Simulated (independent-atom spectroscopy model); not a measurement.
**X-ray reflectivity of Ru / BaTiO₃ / LiNbO₃ / Cr / Si**

Calculated: specular X-ray reflectivity by Parratt recursion with Névot-Croce roughness and Henke factors; no beam divergence or background; θ is the grazing angle of incidence, not 2θ. Photon energy 8047.8 eV; layers from the top.

```tsv
layer	density (g/cm³)	thickness (nm)	roughness of its top (nm)
Ru	10.87	15.4	0.85
BaTiO₃	5.93	1.64	0.55
LiNbO₃	4.41	2.49	0.37
Cr	6.57	6.45	0.68
Si	2.33	substrate	0.98
```

(θ (°), log₁₀ R): (0.090, -0.01), (0.130, -0.02), (0.170, -0.03), (0.210, -0.04), (0.250, -0.05), (0.290, -0.06), (0.330, -0.08), (0.370, -0.11), (0.410, -0.17), (0.450, -0.30), (0.490, -0.66), (0.530, -1.99), (0.570, -1.18), (0.610, -1.15), (0.650, -1.59), (0.690, -2.40), (0.730, -2.55), (0.770, -2.26), (0.810, -2.08), (0.850, -2.12), (0.890, -2.49), (0.930, -3.69), (0.970, -3.23), (1.010, -2.80), (1.050, -2.88), (1.090, -3.22), (1.130, -3.47), (1.170, -3.57), (1.210, -3.92), (1.250, -4.50), (1.290, -3.99), (1.330, -3.74), (1.370, -3.79), (1.410, -4.05), (1.450, -4.46), (1.490, -5.13), (1.530, -5.71), (1.570, -4.74), (1.610, -4.40), (1.650, -4.37), (1.690, -4.58), (1.730, -5.11), (1.770, -6.15), (1.810, -5.62), (1.850, -5.27), (1.890, -5.21), (1.930, -5.27), (1.970, -5.44), (2.010, -5.76), (2.050, -6.24), (2.090, -6.32), (2.130, -5.97), (2.170, -5.77), (2.210, -5.72), (2.250, -5.79), (2.290, -5.93), (2.330, -6.09), (2.370, -6.12), (2.410, -6.04), (2.450, -5.97)

The reflectivity stays below one half from 0.45° on. Away from its ends the grid shows 8 minima deeper than 0.02 in log₁₀ R, and log₁₀ R is -6.0 at 2.45°.
